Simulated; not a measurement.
A starting guess for GeSe:

```
CELL_PARAMETERS angstrom
      0.00000     3.01204     3.01204
      3.01204     0.00000     3.01204
      3.01204     3.01204     0.00000
ATOMIC_POSITIONS crystal
  Se 0.75000 0.75000 0.75000
  Ge 0.00000 0.00000 0.00000
```

### Question
What pressure does PBEsol (plane waves, PAW) find here?

### Answer
4.7 GPa.

### Question
Cell and atoms are relaxed under the start's symmetry. What changes?

### Answer
The volume grows by 10.8 % and the energy changes by -40 meV/atom; space group F-43m. Structure at the end of this first relaxation, on a coarse k-mesh:
```
CELL_PARAMETERS angstrom
      0.00000     3.11635     3.11635
      3.11635     0.00000     3.11635
      3.11635     3.11635     0.00000
ATOMIC_POSITIONS crystal
  Se 0.75000 0.75000 0.75000
  Ge 0.00000 0.00000 0.00000
```

A made-up cell: these elements were put on the sites of a structure type; neither database checked (COD, Materials Project) lists it. It is not the phase usual at ambient conditions (space group No. 62). The PBEsol relaxation kept the symmetry of its start; its stability against distortions is not shown here.

Potentials: the later of the program's two PAW sets.
